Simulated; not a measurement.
### Question
Ge (β-Sn type, space group No. 141) is relaxed with LDA (plane waves, PAW). What lattice parameters of the conventional cell result?

### Answer
a = 5.070 Å, c = 2.784 Å.

### Question
Is it a metal or does it have a gap at this level?

### Answer
No gap at this level.

Space group I4_1/amd (β-Sn type). This is a known high-pressure phase of the composition, computed here at zero pressure and temperature. The LDA relaxation kept the symmetry of its start; its stability against distortions is not shown here. Scalar-relativistic: spin–orbit coupling is off unless named, which matters more the heavier the elements.

Potentials: the earlier of the program's two PAW sets. The files were generated under PBE; for other functionals the program regenerates the frozen cores, and for LDA and PBEsol the local potential too.
